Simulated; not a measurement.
## EuAg2Sn2: settings compared

The command:

```bash
dft run input.yaml --threads 1 --pin off --max-ram 2560MiB --backend cpu --events-out ev --progress --plain --runs-dir out
```

Input:

```yaml
crystal:
  lattice:
    - [-0.067836, 4.451057, -0.020713]
    - [4.704878, -0.067836, 0.032976]
    - [2.277107, 2.217623, -5.994191]
  atoms:
    - { symbol: Eu, position: [0.006546, 0.025228, 0.997548], spin: 7.0 }
    - { symbol: Sn, position: [0.397019, 0.372584, 0.228005] }
    - { symbol: Sn, position: [0.616643, 0.622177, 0.757192] }
    - { symbol: Ag, position: [0.763381, 0.256133, 0.499784] }
    - { symbol: Ag, position: [0.251079, 0.747545, 0.512134] }
kpoints:
  mp_grid: { grid: [4, 4, 3], shift: [0.0, 0.0, 0.0] }
magnetization:
  spin_polarized: true
scf:
  occupations: { method: methfessel_paxton, width: 0.0287 }
hamiltonian:
  pseudopotentials: { kind: paw }
  xc: pbe
  hubbard:
    projectors: all-electron-ortho-atomic
    sites: [{ species: Eu, l: f, u_eff: 7.09 }]
basis:
  ecutwfc: 420
output:
  forces: true
  stress: true
  eigenvalues: true
```

Origin of the cell: a cell with some sites substituted, so it need not be a known compound.

Output of this run (shortened):

```
Eu: projections on atomic orbitals take those of the free atom [Kr 4d10] 4f7 5s2 5p6 5d0 6s2, of charge +0.00 (hamiltonian.pseudopotentials.projection_atoms); the dataset's partial waves leav […]
Sn: projections on atomic orbitals take those of the free atom [Kr] 4d10 5s2 5p2, of charge +0.00 (hamiltonian.pseudopotentials.projection_atoms); the dataset's partial waves leave at most 5. […]
Ag: projections on atomic orbitals take those of the free atom [Ar 3d10] 4s2 4p6 4d10 5s1, of charge +0.00 (hamiltonian.pseudopotentials.projection_atoms); the dataset's partial waves leave a […]
Pseudopotentials: kind: paw
Pseudopotential: Eu, paw, valence charge 17, recommended cutoff 420 eV (normal), Eu.paw
Pseudopotential: Sn, paw, valence charge 14, recommended cutoff 420 eV (normal), Sn.paw
Pseudopotential: Ag, paw, valence charge 19, recommended cutoff 420 eV (normal), Ag.paw
Functional definition: PBE
  exchange = pbe_x(kappa = kappa, mu = beta*pi^2/3)
  correlation = pbe_c(beta = beta)
Crystal: 5 atoms, lattice volume = 125.621 Å³
Basis set: ecut = 420 eV, 2467 PW (Γ), exchange–correlation on 60×64×96 points (8 copies of the dense FFT grid, shifted against one another)
[… 11 lines left out …]
Initial density: superposition of atomic densities (chi_scale 0.1, normalization cell, long waves kept (reshape's long-wave potential 0.00 eV rms))
Functional: x = pbe(κ = 0.804, μ = 0.219515), c = pbe(β = 0.066725)
SCF iter   1: F=—  HF=-35996.428606 eV  Δρ=4.88e-2  dr2=8.46e0  dr2_m=5.96e-1  M=7.058 μB ∫|m|=7.187 μB  defer=11
SCF iter   2: F=—  HF=-35996.358002 eV  Δρ=2.76e-2  dr2=2.39e0  dr2_m=2.46e-1  M=7.136 μB ∫|m|=7.200 μB
SCF iter   3: F=—  HF=-35997.138712 eV  Δρ=1.02e-2  dr2=2.82e-1  dr2_m=3.00e-2  M=7.253 μB ∫|m|=7.286 μB
SCF iter   4: F=—  HF=-35997.336812 eV  Δρ=2.32e-3  dr2=2.77e-2  dr2_m=1.04e-3  M=7.251 μB ∫|m|=7.295 μB  defer=5
SCF iter   5: F=—  HF=-35997.345934 eV  Δρ=1.23e-3  dr2=3.54e-3  dr2_m=3.13e-4  M=7.247 μB ∫|m|=7.291 μB  defer=3
[… 3 lines left out …]
SCF iter   1: F=—  HF=-35997.347240 eV  Δρ=3.47e-5  dr2=7.69e-6  dr2_m=6.43e-8  M=7.247 μB ∫|m|=7.294 μB
SCF iter   2: F=—  HF=-35997.347247 eV  Δρ=5.66e-5  dr2=2.08e-5  dr2_m=7.38e-8  M=7.247 μB ∫|m|=7.294 μB
SCF iter   3: F=—  HF=-35997.347243 eV  S|Δr|=    0.00e0  Δρ=1.69e-5  dr2=2.94e-6  dr2_m=5.59e-9  M=7.247 μB ∫|m|=7.294 μB
SCF iter   4: F=—  HF=-35997.347242 eV  S|Δr|=    0.00e0  Δρ=5.52e-6  dr2=3.45e-7  dr2_m=1.37e-9  M=7.247 μB ∫|m|=7.294 μB
SCF iter   5: F=-35997.347242 eV  HF=-35997.347242 eV  S|Δr|=    0.00e0  Δρ=2.03e-6  dr2=8.39e-9  dr2_m=1.04e-9  M=7.247 μB ∫|m|=7.294 μB
SCF 1 converged in 5 iterations: F = -35997.347242 eV  dr2 = 8.39e-9
this state was not tested for a lower state beside it, because cold or Methfessel-Paxton smearing, or corrected tetrahedra, fill the levels in a way that the test cannot read (fill_not_monotonic; see scf.lower_state_search)
SCF converged after 13 iterations (8 of them in the search for the orbital order of the open f shells)
Magnetization: 7.2471 μB (45.1235 up, 37.8765 down)
Absolute magnetization: 7.2947 μB (∫|ρ↑−ρ↓|, with the PAW one-centre terms)
Spin contamination: 0.0123 ħ² per cell (⟨S²⟩ above its minimum at these occupations)
Per-site moments (μB) at R_I (Å): [(6.978166, 1.392743), (0.008057, 1.131168), (0.003792, 1.086993), (0.003530, 1.131168), (0.004139, 1.086993)]
Free energy (F): -35997.347242 eV
Harris-Foulkes:  -35997.347242 eV  (|F-HF|=4.91e-9)
Internal energy: -35997.347358 eV  (E = F + TS)
E sigma→0 (E₀):  -35997.347271 eV
Entropy (-TS):   0.000116 eV (0.023 meV/atom)
Fermi energy:    12.157211 eV
--- Per-component energies (eV) ---
  E_band       = -790.991051
  E_kinetic    = 1779.349788
  E_local      = -9610.125899  (includes V_loc(G=0)·N_el)
  E_nonlocal   = 575.739431
  E_hartree    = 4559.378006
  E_xc         = -1311.157812
  E_vxc        = -864.107605  (∫ρ·V_xc dr)
  E_hubbard    = 0.089431  (on-site DFT+U / exact-exchange correction)
  E_vhub       = -24.594765  (the Hubbard potential's part of the band-sum identity)
  E_paw        = -22471.546257  (= ΣΔE_a)
  E_vpaw       = -1766.011985  (= ΣTr[D̂ρ^β])
  E_aug_tail   = 0.000627  (compensation charges beyond the density's cutoff)
  E_ewald      = -9519.074673
[… 5 lines left out …]
  atom   2  Sn     0.462044     0.090131    -0.352429
  atom   3  Sn     0.221005     0.301628    -0.304412
  atom   4  Ag    -0.074578    -0.086758    -0.082778
  atom   5  Ag    -0.157736    -0.240734     0.732515
  max |Σ_I F_I| component: 1.95e-5 eV/Å
--- Stress (GPa, compression-positive) ---
        0.347186       0.698574      -0.860043
        0.698574       4.993875      -0.599587
       -0.860043      -0.599587       1.238522
  P = ⅓ Tr σ = 2.1932 GPa (21.932 kbar)
Occupation matrices written to <dir>
```

The same input was run again with these changes:

1. `basis.ecutrho_ratio` default → 9
2. `basis.ecutrho_ratio` default → 12; `hamiltonian.pseudopotentials` { kind: paw } → { kind: nc, accuracy: standard }; `scf.mixing.algorithm` default → broyden; `scf.mixing.beta` default → 0.05; `scf.mixing.ndim` default → 16
3. `basis.ecutwfc` 420 → "300 eV"
4. `magnetization` { spin_polarized: true } → { spin_polarized: true, initial_magnetization: 40 }; `scf.max_iter` default → 50; typed moments: Eu1 7

| run | end | SCF iterations | P (GPa) | max force component (eV/Å) | moment (μB) | ΔE(σ→0) (meV/atom) |
| --- | --- | --- | --- | --- | --- | --- |
| base | converged | 13 | 2.19 | 0.733 | 7.25 | 0 |
| 1 | converged | 13 | 2.19 | 0.733 | 7.25 | 0.00 |
| 2 | input refused | 0 | – | – | – | – |
| 3 | converged | 12 | 2.42 | 0.747 | 7.25 | 82.32 |
| 4 | converged | 15 | 2.19 | 0.733 | 7.25 | 0.00 |

Energies are compared only where functional, datasets, charge and starting cell are the same.

Not properties of the system: run 3 (too coarse or loose: `basis.ecutwfc` = "300 eV").

Caveats of the base run: no spin-orbit coupling, though heavy elements are present; one start, so the magnetic state may not be the lowest; the k mesh is coarse if the cell is a metal.

Run 3: the cutoff lies below the datasets' advice.

Time of the base run: 41 s on 1 thread of Intel(R) Xeon(R) 6975P-C (Granite Rapids) (shared host), peak memory 0.69 GiB, from the program's own first density.
